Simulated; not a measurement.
A run. Input:

Input:
```yaml
crystal:
  lattice:
    - [4.6162063097, 0.0, 0.0]
    - [0.0, 4.6162063097, 0.0]
    - [0.0, 0.0, 4.6162063097]
  atoms:
    - { symbol: Y, position: [0.0, 0.0, 0.0] }
    - { symbol: In, position: [0.0, 0.5, 0.5] }
    - { symbol: In, position: [0.5, 0.0, 0.5] }
    - { symbol: In, position: [0.5, 0.5, 0.0] }
kpoints:
  mp_grid: { grid: [9, 9, 9] }
  band_path:
    path:
      - [[0.0, 0.0, 0.0], [0.0, 0.5, 0.0], [0.5, 0.5, 0.0], [0.0, 0.0, 0.0], [0.5, 0.5, 0.5], [0.0, 0.5, 0.0]]  # Γ-X-M-Γ-R-X
      - [[0.5, 0.5, 0.5], [0.5, 0.5, 0.0]]  # R-M
    npoints: 18
hamiltonian:
  xc: r2scan
  pseudopotentials: { paw: { folder: ./paw }, kind: paw }
scf:
  n_extra_bands: 8
  convergence: { dr2_threshold: 0.0000000001 }
  occupations: { method: gaussian, width: 0.1 }
checkpoint: { write: metal.run }
output:
  forces: true
  stress: true
  eigenvalues: true
  cutoff_correction: 700 eV
  dos:
    e_range: [-15.0, 12.0]
    de: 0.05
    nscf_kmesh: { grid: [14, 14, 14] }
    projected: { site_lists: { cell: [In, Y] } }
```

Output (shortened):

```
Pseudopotential: Y, paw, valence charge 11
Pseudopotential: In, paw, valence charge 13
Functional definition: r2SCAN
Crystal: 4 atoms, lattice volume = 98.368 Å³
Basis set: ecut = 500 eV, 2517 PW (Γ), exchange–correlation on 144×144×144 points (64 copies of the dense FFT grid, shifted against one another)
Bands: 33, of which v1, the nominal top of the filled ones, is band 25 counted from 1 (24 counted from 0)
Symmetry: 48 space group operations
Space group: Pm-3m (ITA 221), of the structure as read, at distance tolerance 4.6e-5 Å
k-points: 35 of 729
SCF iter   1: F=—  HF=-20697.953675 eV  |F-HF|=—  |Δ(HF+E_count)|=         —  Δρ=3.16e-2  dr2=2.60e0  dr2_τ=5.06e-2  ethr=3.10e-3  ⟨swp⟩=6.3  Hψ=4767  notcnv=0  defer=1
preconditioner: auto → Kerker (q_TF=auto, 2.437 Å⁻¹)
SCF iter   2: F=—  HF=-20697.575414 eV  |F-HF|=—  |Δ(HF+E_count)|=   3.78e-1  Δρ=1.84e-2  dr2=7.02e-1  dr2_τ=1.43e-2  ethr=3.10e-3  ⟨swp⟩=2.9  Hψ=2256  notcnv=0  defer=89
SCF iter   3: F=—  HF=-20697.542674 eV  |F-HF|=—  |Δ(HF+E_count)|=   3.27e-2  Δρ=5.72e-3  dr2=7.59e-2  dr2_τ=1.09e-3  ethr=1.40e-3  ⟨swp⟩=2.2  Hψ=1398  notcnv=0  defer=89
SCF iter   4: F=—  HF=-20697.537018 eV  |F-HF|=—  |Δ(HF+E_count)|=   5.66e-3  Δρ=1.40e-3  dr2=4.06e-3  dr2_τ=1.98e-4  ethr=1.52e-4  ⟨swp⟩=2.7  Hψ=1842  notcnv=0  defer=88
SCF iter   5: F=—  HF=-20697.538287 eV  |F-HF|=—  |Δ(HF+E_count)|=   1.27e-3  Δρ=5.00e-4  dr2=4.06e-4  dr2_τ=1.94e-5  ethr=8.12e-6  ⟨swp⟩=2.1  Hψ=1375  notcnv=0  defer=88
SCF iter   6: F=—  HF=-20697.538510 eV  |F-HF|=—  |Δ(HF+E_count)|=   2.22e-4  Δρ=1.35e-4  dr2=2.88e-5  dr2_τ=5.78e-7  ethr=8.12e-7  ⟨swp⟩=2.1  Hψ=1354  notcnv=0  defer=88
SCF iter   7: F=—  HF=-20697.538530 eV  |F-HF|=—  |Δ(HF+E_count)|=   2.01e-5  Δρ=3.41e-5  dr2=7.10e-7  dr2_τ=6.42e-8  ethr=5.77e-8  ⟨swp⟩=2.0  Hψ=1807  notcnv=0  defer=88
SCF iter   8: F=—  HF=-20697.538529 eV  |F-HF|=—  |Δ(HF+E_count)|=   1.16e-6  Δρ=7.08e-6  dr2=5.71e-8  dr2_τ=1.10e-9  ethr=1.42e-9  ⟨swp⟩=2.0  Hψ=2020  notcnv=0  defer=88
SCF iter  11: F=-20697.538529 eV  HF=-20697.538529 eV  |F-HF|=0.00e0  |Δ(HF+E_count)|=  2.91e-11  Δρ=6.61e-8  dr2=5.96e-12  dr2_τ=3.68e-13  ethr=1.00e-12  ⟨swp⟩=10.0  Hψ=5419  notcnv=0
SCF 1 converged in 11 iterations: F = -20697.538529 eV  dr2 = 5.96e-12
NSCF: frozen V_eff on 110 k-points
NSCF: frozen V_eff on 120 k-points
SCF converged after 11 iterations
Free energy (F): -20697.538529 eV
Harris-Foulkes:  -20697.538529 eV  (|F-HF|=0.00e0)
Internal energy: -20697.534705 eV  (E = F + TS)
E sigma→0 (E₀):  -20697.536617 eV
Entropy (-TS):   -0.003824 eV (-0.956 meV/atom)
Estimated correction to a cutoff of 700 eV: -0.002079 eV
Fermi energy:    11.763366 eV
--- Per-component energies (eV) ---
  E_band       = -142.492854
  E_kinetic    = 970.922736
  E_local      = -3439.760706  (includes V_loc(G=0)·N_el)
  E_nonlocal   = 1006.340131
  E_hartree    = 1347.720840
  E_xc         = -571.448273
  E_vxc        = -518.903081  (∫ρ·V_xc dr)
  E_paw        = -15534.166878  (= ΣΔE_a)
  E_vpaw       = -889.651887  (= ΣTr[D̂ρ^β])
  E_aug_tail   = -0.000264  (compensation charges beyond the density's cutoff)
  E_vtau       = 33.118555  (kinetic-family band-sum trace: ∫τ·v_τ [+ j·A + Jᵃ·Aᵃ] dr)
  E_ewald      = -4479.884988
  E_core_change = 2.742696  (= ΣΔE_core)
  E_smearing   = -0.003824  (= −TS)
  E_closure    =  0.000000  (closes the sum)
  Σ components = -20697.538529   (vs F -20697.538529, Δ=0.00e0)
  [band-id]    e_kinetic+e_local+e_nonlocal+2·e_hartree+e_vxc+e_vpaw+e_augmentation_tail+e_vtau = -142.492836   (vs E_band -142.492854, Δ=1.74e-5)
--- Forces (eV/Å), atoms counted from 1 ---
  atom   1  Y      0.00000000     0.00000000     0.00000000
  atom   2  In     0.00000000     0.00000000     0.00000000
  atom   3  In     0.00000000     0.00000000     0.00000000
  atom   4  In     0.00000000     0.00000000     0.00000000
  max |Σ_I F_I| component: 0.0 eV/Å
--- Stress (GPa, compression-positive) ---
       -0.001414       0.000000       0.000000
        0.000000      -0.001414       0.000000
        0.000000       0.000000      -0.001414
  P = ⅓ Tr σ = -0.0014 GPa (-0.014 kbar)
--- Band table (eV; the first three rows and the last of 35) ---
  k-point 0: bands = ["-32.6608", "-12.0289", "-12.0289", "-12.0289", "-3.6815", "-3.6815", "-3.6815", "-3.6769", "-3.4844", "-3.4844", "-3.3238", "-3.3238", "-3.3238", "-3.2342", "-3.2342", "-3.0617", "-3.0411", "-3.0411", "-3.0411", "1.9567", "8.8304", …
  k-point 1: bands = ["-32.6607", "-12.0336", "-12.0292", "-12.0292", "-3.6775", "-3.6646", "-3.6646", "-3.6637", "-3.4800", "-3.4719", "-3.3278", "-3.3217", "-3.3217", "-3.2437", "-3.2339", "-3.0711", "-3.0618", "-3.0618", "-3.0411", "2.0610", "8.0158", …
  k-point 2: bands = ["-32.6604", "-12.0456", "-12.0299", "-12.0299", "-3.6670", "-3.6272", "-3.6158", "-3.6158", "-3.4686", "-3.4372", "-3.3382", "-3.3170", "-3.3170", "-3.2716", "-3.2334", "-3.1197", "-3.1197", "-3.0979", "-3.0411", "2.3709", "6.8079", …
  k-point 34: bands = ["-32.6584", "-12.0537", "-12.0528", "-12.0528", "-3.5574", "-3.5484", "-3.5437", "-3.5437", "-3.4709", "-3.4709", "-3.4589", "-3.3143", "-3.3020", "-3.3020", "-3.2676", "-3.2676", "-3.0845", "-3.0845", "-3.0708", "6.1095", "6.5986", …
```

Cost: around 60 core-seconds (rough) on shared cores.

The workflow started from a Materials Project entry (that database holds measured and hypothetical structures alike); the Crystallography Open Database files this formula in space group No. 221, but the cells were not matched. Whether it is the stable phase at ambient conditions was not checked. Symmetry was held in the r²SCAN relaxation; its stability against distortions is not shown here. No spin polarisation was allowed. Spin–orbit coupling is left out wherever it is not named.

Potentials: the earlier of the program's two PAW sets. The files were generated under PBE; for other functionals the program regenerates the frozen cores, and for LDA and PBEsol the local potential too.

The program is a plane-wave DFT code.
